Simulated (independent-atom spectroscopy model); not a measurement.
## Photoelectron survey of InSe

Material: InSe, density 5.585 g/cm³ (from a cell in the Crystallography Open Database). Simulated without chemical shifts from Dirac-Slater cross sections, dipole angular factors and TPP-2M paths; analyser transmission is flat. The TPP-2M gap parameter is set to 0, which shortens the paths if the solid is an insulator. Listed are full shells bound by more than 14 eV, with kinetic energy above 150 eV and area above 1 % of the strongest (a doublet is listed only if both partners pass the cuts on binding and kinetic energy, and then whole if its stronger partner passes 1 %); Auger lines and the 2s levels of N, O and F are left out, and shallow levels are bands in real solids.

Conditions: photon energy 1486.7 eV, 54.7° between source and analyser.

```
binding energy (eV)  assignment  relative intensity
               16.9    In 4d5/2                13.3
               17.7    In 4d3/2                 9.3
               54.6    Se 3d5/2                13.1
               55.5    Se 3d3/2                 9.0
               73.5       In 4p                23.6
              122.9       In 4s                 7.0
              160.7    Se 3p3/2                27.5
              166.5    Se 3p1/2                14.2
              229.6       Se 3s                12.7
              443.9    In 3d5/2               100.0
              451.4    In 3d3/2                68.7
              665.3    In 3p3/2                57.7
              703.2    In 3p1/2                27.4
              827.2       In 3s                17.6
```

**Question.** How do the shares of the listed intensity compare with the atomic fractions?

**Answer.** In: 80.9 % of the intensity, 50.0 % of the atoms; Se: 19.1 % of the intensity, 50.0 % of the atoms. Subshell cross sections and mean free paths differ from peak to peak.
